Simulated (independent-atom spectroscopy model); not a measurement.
**Ion backscattering of Ta₃InO₉**

Material: Ta₃InO₉, density 8.176 g/cm³ (from a DFT-relaxed cell). Simulated ion backscattering from a thin film (Rutherford cross sections with L'Ecuyer screening, mean atomic weights, no energy loss or resonances); ideal resolution, and atoms about as light as the ion give no peak.

Input settings:

```yaml
task: "rbs"
elements: ["Ta", "In", "O"]
counts: [3, 1, 9]
density: 8.176   # g/cm^3
ion: "He"
ion_energy: 2.0   # MeV
scattering_angle: 160   # deg
```

Conditions: 2 MeV ⁴He ions, scattering angle 160°.

| energy (keV) | assignment | relative intensity | kinematic factor | cross section (b/sr) |
| --- | --- | --- | --- | --- |
| 742 | O | 3.2 | 0.3708 | 0.0780 |
| 1747 | In | 15.1 | 0.8735 | 3.27 |
| 1836 | Ta | 100.0 | 0.9178 | 7.22 |
